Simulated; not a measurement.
Relaxed candidate structures of P:

A. P4₃2₁2 (No. 96), tP12; a = b = 5.1919 Å, c = 6.8985 Å, α = β = γ = 90.00°; P 4a (0.167, 0.167, 0.000); P 8b (0.245, 0.306, 0.327)

B. P6₃/mmc (No. 194), hP4; a = b = 3.947 Å, c = 4.802 Å, α = β = 90.00°, γ = 120.00°; P 2b (0.000, 0.000, 0.250); P 2c (0.333, 0.667, 0.250)

C. Cmce (No. 64), oS8, black phosphorus structure; a = 3.3175 Å, b = 10.2951 Å, c = 4.1932 Å, α = β = γ = 90.00°; P 8f (0.000, 0.395, 0.427)

Rank these by energy per atom (lowest first), as PBEsol (plane waves to 420 eV, PAW, scalar-relativistic) gives it.

C (reference), A (+0.26 eV/atom), B (+0.42 eV/atom)

The lowest structure calculated, R-3m, hR2, AFLOW prototype A_hR2_166_c (A7, as in As), is not among these; it lies 0.04 eV/atom below the lowest of them. 3 runs with a doubtful electronic state, a coarser numerical grid, an end not at rest or a source that can't be used are left out. 1 generated cell of layers, chains or molecules, poorly bound without dispersion, is left out. Each run could gain symmetry but not lose that of its start, so entries can be saddle points. From databases, or of a type measured for this composition: Cmce, oS8, black phosphorus structure, and R-3m, hR2 (A7), a known high-pressure form of phosphorus; the others are generated cells (placed on structure types, drawn at random, substituted or restacked) that were not matched to a known phase here. Black phosphorus lies 0.04 eV/atom above the A7 form at this level, though in experiment it is the stable one of the two at ambient pressure. Static energies at zero pressure. The runs use different k-meshes, so differences are rounded accordingly. No spin polarisation in the result. Without a van der Waals term the distances between weakly bound units are poorly fixed.
